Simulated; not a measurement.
Input:

Input:
```yaml
crystal:
  lattice:
    - [3.6177958537, 0.0, 0.0]
    - [-1.8088979269, 3.133103115, 0.0]
    - [0.0, 0.0, 46.0]
  periodic: [true, true, false]
  atoms:
    - { symbol: As, position: [0.3333333333, 0.6666666667, 0.3921300515] }
    - { symbol: Si, position: [0.6666666667, 0.3333333333, 0.4163526805] }
    - { symbol: As, position: [0.6666666667, 0.3333333333, 0.4675112315] }
    - { symbol: Mo, position: [0.0, 0.0, 0.5] }
    - { symbol: As, position: [0.6666666667, 0.3333333333, 0.5324887685] }
    - { symbol: Si, position: [0.6666666667, 0.3333333333, 0.5836473195] }
    - { symbol: As, position: [0.3333333333, 0.6666666667, 0.6078699485] }
kpoints:
  mp_grid: { grid: [12, 12, 1] }
basis: { xc_grid: 2 }
hamiltonian:
  xc: pbe
  pseudopotentials: { paw: { folder: ./paw }, kind: paw }
scf:
  occupations: { method: gaussian, width: 0.01 }
relax:
  f_tol: 0.002
  max_steps: 80
  cell: { stress_2d_tol: 0.01 }
output:
  eigenvalues: true
```

Output (shortened):

```
Relaxation: its limit of steps is 80 (relax.max_steps)
Pseudopotentials: kind: paw
Pseudopotential: As, paw, valence charge 15
Pseudopotential: Si, paw, valence charge 4
Pseudopotential: Mo, paw, valence charge 14
Functional definition: PBE
Crystal: 7 atoms, lattice volume = 521.407 Å³
Basis set: ecut = 420 eV, 10053 PW (Γ), exchange–correlation on 50×50×640 points (8 copies of the dense FFT grid, shifted against one another)
Bands: 50, of which v1, the nominal top of the filled ones, is band 41 counted from 1 (40 counted from 0)
Symmetry: 12 space group operations
Space group: P-6m2 (ITA 187), of the structure as read, at distance tolerance 8.0e-5 Å
k-points: 19 of 144 (time reversal used)
Initial density: superposition of atomic densities (neutral atoms: chi_scale 0, normalization atom)
Initial wavefunctions: pseudopotential atomic-orbital guess
Eigensolver: davidson
Functional: x = pbe(κ = 0.804, μ = 0.2195149727645171), c = pbe(β = 0.06672455060314922)
all-band conjugate gradients solve this SCF's bands
SCF 1 converged in 12 iterations: F = -25652.971696 eV  dr2 = 1.52e-10
relax step   1: F+E_penalty+E_count = -25652.97169584 eV  Δ(F+E_penalty+E_count) = +0.000e0 eV  max|allowed force component| = 1.379e-2 eV/Å  Δτ_max = 0.0000 Å  P = -0.027 N/m  Ω = 521.407 Å³  fix = [c, alpha, beta]  reactions: c  0.000 N/m  (12 SCF iters, …
density extrapolation: transplant  |δρ|_rms = 1.902e-2 e/Å³  SAD shift = 2.656e-3 e/Å³
Crystal: 7 atoms, lattice volume = 521.304 Å³
Initial density: handed on by an earlier stage of this run
Initial wavefunctions: those handed on with the density
SCF 2 converged in 6 iterations: F = -25652.971717 eV  dr2 = 4.13e-9
relax step   2: F+E_penalty+E_count = -25652.97171654 eV  Δ(F+E_penalty+E_count) = -2.070e-5 eV  max|allowed force component| = 3.877e-3 eV/Å  Δτ_max = 0.0011 Å  P = -0.001 N/m  Ω = 521.304 Å³  energy of the carried Pulay correction = +3.991e-6 eV  fix = [c, …
density extrapolation: transplant  |δρ|_rms = 1.902e-2 e/Å³  SAD shift = 5.810e-4 e/Å³
Crystal: 7 atoms, lattice volume = 521.336 Å³
SCF 3 converged in 5 iterations: F = -25652.971716 eV  dr2 = 7.58e-10
relax step   3: F+E_penalty+E_count = -25652.97171611 eV  Δ(F+E_penalty+E_count) = +4.360e-7 eV  max|allowed force component| = 1.678e-3 eV/Å  Δτ_max = 0.0002 Å  P = +0.001 N/m  Ω = 521.336 Å³  energy of the carried Pulay correction = +2.736e-6 eV  fix = [c, …
Crystal: 7 atoms, lattice volume = 521.336 Å³
Initial wavefunctions: pseudopotential atomic-orbital guess (no wavefunctions were taken with the density)
SCF 4 converged in 10 iterations: F = -25652.971714 eV  dr2 = 2.94e-14
relax step   4: F+E_penalty+E_count = -25652.97171372 eV  Δ(F+E_penalty+E_count) = +2.384e-6 eV  max|allowed force component| = 1.671e-3 eV/Å  Δτ_max = 0.0000 Å  P = +0.001 N/m  Ω = 521.336 Å³  fix = [c, alpha, beta]  reactions: c +0.000 N/m  stress off …
SCF converged after 10 iterations
Free energy (F): -25652.971714 eV
Harris-Foulkes:  -25652.971714 eV  (|F-HF|=1.38e-10)
Internal energy: -25652.971714 eV  (E = F + TS)
E sigma→0 (E₀):  -25652.971714 eV
Fermi energy:    -4.534495 eV
--- Per-component energies (eV) ---
  E_band       = -2313.583463
  E_kinetic    = 892.182011
  E_local      = -418122.162246  (includes V_loc(G=0)·N_el)
  E_nonlocal   = -1377.449003
  E_hartree    = 208758.213865
  E_xc         = -569.851001
  E_vxc        = -609.022367  (∫ρ·V_xc dr)
  E_paw        = -12289.659027  (= ΣΔE_a)
  E_vpaw       = -613.559623  (= ΣTr[D̂ρ^β])
  E_aug_tail   = 0.000093  (compensation charges beyond the density's cutoff)
  E_ewald      = 197055.753594
  E_smearing   =  0.000000  (= −TS)
  E_closure    =  0.000000  (closes the sum)
  Σ components = -25652.971714   (vs F -25652.971714, Δ=0.00e0)
--- Forces (eV/Å), atoms counted from 1 ---
  atom   1  As     0.00000000     0.00000000    -0.00084678
  atom   2  Si     0.00000000     0.00000000     0.00091960
  atom   3  As     0.00000000     0.00000000    -0.00167052
  atom   4  Mo     0.00000000     0.00000000     0.00000000
  atom   5  As     0.00000000     0.00000000     0.00167052
  atom   6  Si     0.00000000     0.00000000    -0.00091960
  atom   7  As     0.00000000     0.00000000     0.00084678
  max |Σ_I F_I| component: 1.10e-16 eV/Å
--- 2D stress c σ (N/m, compression-positive) ---
        0.000742       0.000000       0.000000
        0.000000       0.000742       0.000000
        0.000000       0.000000       0.000000
  P = ½ c Tr σ = 0.0007 N/m
  The stress holds the Pulay correction. Without it, at fixed plane waves: P = -0.0280 N/m
  The stress includes an estimate of the error left by incomplete SCF convergence (largest component  0.0000 N/m; it does not cover the PAW one-centre terms).
--- Band table (eV; the first three rows and the last of 19) ---
  k-point 0: bands = ["-65.6000", "-40.1700", "-40.1700", "-40.1598", "-40.1598", "-40.1598", "-40.1598", "-40.1154", "-40.1154", "-40.1154", "-40.1154", "-40.1134", "-40.1018", "-40.1012", "-40.1011", "-40.0854", "-40.0854", "-40.0580", "-40.0580", …
  k-point 1: bands = ["-65.5995", "-40.1708", "-40.1675", "-40.1598", "-40.1598", "-40.1594", "-40.1594", "-40.1156", "-40.1156", "-40.1155", "-40.1155", "-40.1131", "-40.1032", "-40.1010", "-40.1010", "-40.0871", "-40.0854", "-40.0578", "-40.0572", …
  k-point 2: bands = ["-65.5983", "-40.1731", "-40.1603", "-40.1598", "-40.1598", "-40.1585", "-40.1585", "-40.1160", "-40.1159", "-40.1155", "-40.1155", "-40.1122", "-40.1096", "-40.1005", "-40.1005", "-40.0900", "-40.0855", "-40.0570", "-40.0548", …
  k-point 18: bands = ["-65.5927", "-40.1987", "-40.1578", "-40.1578", "-40.1563", "-40.1563", "-40.1517", "-40.1172", "-40.1168", "-40.1168", "-40.1168", "-40.1161", "-40.0980", "-40.0980", "-40.0910", "-40.0907", "-40.0865", "-40.0536", "-40.0442", …
  ° read free of the cell's end (the report's vacuum.weakly_bound_levels)
  band table: 50 of 50 bands, residual norms ≤ 1.0e-3 eV
--- Relaxed structure (3 steps of the walk, 3 accepted, 1 SCFs on fresh bases) ---
  F+E_penalty+E_count = -25652.97171372 eV   max|allowed force component| = 1.671e-3 eV/Å   (the final SCF, on the basis selected at the relaxed cell)
to start a new deck from the relaxed geometry:
  cell:  # Å, volume = 521.3364 Å³
    - [3.6175521979338288, 2.886545573420432e-11, 0.0]
    - [-1.8087760989919128, 3.132892102912495, 0.0]
    - [0.0, 0.0, 46.0]
  atoms:
    - { symbol: As, position: [0.3333333333333332, 0.6666666666666666, 0.39210777207346464] }
    - { symbol: Si, position: [0.6666666666666665, 0.33333333333333315, 0.4163251709008758] }
    - { symbol: As, position: [0.6666666666666665, 0.33333333333333315, 0.46751404259047097] }
    - { symbol: Mo, position: [-5.2867763078234654e-17, -4.758098676895716e-17, 0.49999999999999983] }
    - { symbol: As, position: [0.6666666666666665, 0.33333333333333315, 0.5324859574095288] }
    - { symbol: Si, position: [0.6666666666666665, 0.33333333333333315, 0.5836748290991238] }
    - { symbol: As, position: [0.3333333333333332, 0.6666666666666666, 0.607892227926535] }
```

Cost: very roughly 3.0 core-minutes on shared cores.

The layer was typed in or built on a layer type; whether it exists free-standing was not checked. Symmetry was held in the PBE relaxation; whether a distortion lowers the energy is not shown. No spin polarisation was allowed. Scalar-relativistic: spin–orbit coupling is off unless named, which matters more the heavier the elements.

Potentials: the earlier of the program's two PAW sets.

The program is a plane-wave DFT code.
